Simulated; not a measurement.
Consider the following.

Starting cell, SnS (space group Cmcm):

```yaml
crystal:
  lattice:
    - [4.00355, -11.17664, 0.00000]
    - [2.00177, 5.58832, 0.00000]
    - [0.00000, 0.00000, 4.00001]
  atoms:
    - { symbol: Sn, position: [0.43881, 0.12239, 0.75000] }
    - { symbol: Sn, position: [0.93881, 0.12239, 0.75000] }
    - { symbol: Sn, position: [0.06119, 0.87761, 0.25000] }
    - { symbol: Sn, position: [0.56119, 0.87761, 0.25000] }
    - { symbol: S, position: [0.32360, 0.35280, 0.75000] }
    - { symbol: S, position: [0.82360, 0.35280, 0.75000] }
    - { symbol: S, position: [0.17640, 0.64720, 0.25000] }
    - { symbol: S, position: [0.67640, 0.64720, 0.25000] }
```

The atoms are displaced by Q × the pattern below (from a DFPT mode at S = (0.5, 0.0, 0.0), largest move 1; Q in Å), at fixed cell. (q is in reciprocal vectors of the primitive cell; the cell shown is doubled to hold the pattern.)

| atom | x | y | z |
|---|---|---|---|
| Sn1 | -0.560 | 0.829 | 0.000 |
| Sn2 | 0.560 | -0.829 | 0.000 |
| Sn3 | -0.560 | 0.829 | 0.000 |
| Sn4 | 0.560 | -0.829 | 0.000 |
| S5 | -0.098 | 0.704 | 0.000 |
| S6 | 0.098 | -0.704 | 0.000 |
| S7 | -0.098 | 0.704 | 0.000 |
| S8 | 0.098 | -0.704 | 0.000 |

Level of theory: LDA (plane waves to 420 eV, PAW, scalar-relativistic). k mesh 5×9×8 (Γ-centred), Fermi-Dirac smearing 0.05 eV. E stands for the smeared free energy. With partly filled bands, energies and forces of such displacements shift with the k mesh and the smearing. At this level the bands of SnS touch or barely overlap. SnS was relaxed with its symmetry unable to fall. This is one of several known forms of SnS; the measured ambient cells at hand have space group No. 62. ΔE is measured from the undisplaced structure.

The scan covers Q from -0.180 to 0.180 Å in 13 points.

**Question.** Which space group does the distorted structure have?

**Answer.** P2_1/m (No. 11), lowered from Cmcm.

**Question.** Is this a single well or a double well?

**Answer.** A single well with its minimum at or next to zero displacement.

**Question.** What is the energy change at Q = 0.180 Å?

**Answer.** 217 meV/cell.

**Question.** What harmonic wavenumber does the curvature at Q = 0 give?

**Answer.** 82 cm⁻¹.

(For displaced atoms, the force is minus the slope of the energy, and its curvature is a force constant, which sets phonon frequencies.)
